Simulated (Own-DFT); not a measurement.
# How strain changes the stress of 4H SiC, 72 atoms (C36Si36)

All numbers below are calculated, not measured. The program, named Own-DFT, is a retired in-house plane-wave density functional code that no person has reviewed. Each row is one single-point run on a periodic cell that was not relaxed, without spin or spin-orbit coupling.

Settings of every run: PBE; PseudoDojo norm-conserving scalar-relativistic files; cutoff 42 hartree; 4 x 4 x 3 k mesh centred on Gamma; Fermi-Dirac smearing of 0.1 eV.

Known limits: forces on such cells passed a denser k mesh, each cell not checked; stress not checked against mesh or cutoff.

Unstrained cell vectors in Å: (9.248, 0.000, 0.000); (-4.624, 8.009, 0.000); (0.000, 0.000, 10.068). The unstrained cell has measured lattice constants (interpolated for alloys), not those of this functional. That, the random moves and any unrelaxed bonds set the pressure at no strain. Each run strains this cell uniformly, with the atoms carried along. Every atom was also moved at random, by a Gaussian of width 0.05 Å on each axis. Strain is the symmetric tensor, in per cent. Stress is positive in tension, and the pressure is minus a third of its trace.

```
run  e_xx (%)  e_yy (%)  e_zz (%)  e_yz (%)  e_xz (%)  e_xy (%)  s_xx (GPa)  s_yy (GPa)  s_zz (GPa)  s_yz (GPa)  s_xz (GPa)  s_xy (GPa)  P (GPa)  E (meV/atom)
  1     -1.71      1.64      0.05      1.56      1.87      0.77      -12.13        2.55       -6.71        4.59        5.09        4.25     5.43          15.0
  2      0.78     -1.28      1.39     -0.35      0.16     -0.79       -1.94      -11.71        3.01       -0.50        0.36       -2.95     3.55           3.7
  3     -1.29     -0.05     -1.51      1.74     -0.71     -1.23      -11.55       -5.67      -18.43        5.83       -3.79       -4.72    11.88          17.4
  4     -1.46      0.56      1.72     -0.63      1.35     -1.27      -13.47       -1.41        4.30       -2.46        4.21       -6.38     3.53           0.0
  5      0.26      0.30     -0.63     -1.51     -0.07      1.43       -2.07       -4.90      -12.35       -5.78       -0.43        7.19     6.44          26.7
  6      0.89      1.00     -1.82      1.24     -1.67      1.77        1.17       -0.73      -16.45        4.83       -5.25        7.50     5.34          13.7
  7     -0.43      1.84     -0.17      1.83      0.77     -1.94       -4.87        4.15       -7.28        6.26        2.89       -8.87     2.67           7.8
  8      1.83     -0.49     -0.53      0.59     -1.24     -0.49        5.17       -8.07      -11.54        1.75       -4.62       -2.32     4.82          42.6
  9      1.62     -1.13     -0.92     -1.07     -0.90      1.07        1.64      -10.19       -9.61       -3.22       -3.01        4.53     6.05           4.5
 10      1.20     -1.96     -1.13      0.92      0.02      0.06        0.13      -16.30      -13.90        3.47        0.03        0.15    10.02          17.6
 11     -1.12     -1.25      1.17      0.69      0.44     -1.75      -11.64      -13.79       -1.09        2.00        0.02       -7.26     8.84          40.7
 12      0.18     -1.44      1.65      0.81      0.05     -0.54       -5.07      -11.13        2.63        2.61       -1.19       -3.52     4.52           4.5
 13     -0.49     -1.28      1.35      0.24     -1.84      0.76       -9.51      -10.40       -0.55        0.85       -6.07        3.68     6.82          32.8
 14      0.98      0.20     -1.23      1.36     -0.66     -0.15        0.60       -3.88      -13.88        5.07       -2.67       -0.76     5.72           8.5
 15     -1.91      1.07     -1.33      0.22     -1.52     -1.85      -16.53       -1.29      -15.99       -0.29       -6.16       -9.40    11.27          37.4
 16      1.42      1.07      0.64      1.50      0.25      0.74        3.03        2.49       -2.38        3.69        1.88        2.25    -1.04          16.7
 17      0.40      1.45     -0.51      1.58     -0.59      1.48           ?           ?           ?           ?           ?           ?        ?             ?
```

E is the free energy for each atom above the lowest run shown.

## Worked fit

Each stress component was fitted by least squares to a constant and the strains of the runs shown, as fractions, with shears doubled. Shear strains stay in the fit of a normal stress only where such slopes are resolved. The slopes, in GPa:

```
stress,at no strain,per e_xx,per e_yy,per e_zz,scatter
s_xx,-5.0,555 ± 22,92 ± 24,-4 ± 22,0.97
s_yy,-5.2,51 ± 23,543 ± 25,58 ± 23,1.01
s_zz,-7.0,66 ± 31,42 ± 33,629 ± 31,1.36
```

Each shear stress against twice its own strain: yz 172 ± 9, xz 162 ± 9, xy 233 ± 10 GPa. These are stiffnesses along x, y and z of the frame in which the cell vectors are given, which need not be the crystal's axes. The atoms are held to the strained lattice; where symmetry lets them move under strain, relaxing them would lower some slopes. The table should be nearly symmetric about its diagonal, and what it lacks of that shows the noise. A ninth of its sum, 226 ± 8 GPa, estimates the bulk modulus near the mean pressure of these runs, 6.0 GPa, so it lies above the value at zero pressure.

## Withheld run

Question: what normal stresses and pressure should run 17 give?

The fit gives s_xx = -1.4, s_yy = 2.6, s_zz = -9.3 and P = 2.7 GPa. The calculation gave 0.28, 1.83, -9.57 and P = 2.49 GPa.
